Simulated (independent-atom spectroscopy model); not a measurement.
Simulated microprobe data: single-scattering Monte Carlo (8000 tracks, Dirac elastic cross sections, Joy-Luo stopping), k-ratios against notional pure-element standards, absorption on the way out, no fluorescence or Coster-Kronig feeding. H to Be give no line.

Q: At 15 keV and take-off angle 40° a compound of density 6.133 g/cm³ gives the k-ratios Sc Kα 0.266, In Lα 0.320, Cu Kα 0.388. It holds only these elements. What is its simplest formula?

A: The composition follows by iterating the matrix correction: Sc₂InCu₂, with mass fractions Sc 27.1 %, In 34.6 %, Cu 38.3 %. The matrix corrections, mass fraction over k-ratio, are Sc 1.02, In 1.08, Cu 0.99; the escaping fractions of the generated X-rays are Sc 0.88, In 0.90, Cu 0.97.

Run: 0.63 s of CPU time on 1 thread of Intel(R) Xeon(R) Processor @ 2.60GHz (shared host), peak memory 0.87 GiB. The time includes the standards where they had not yet been cached.
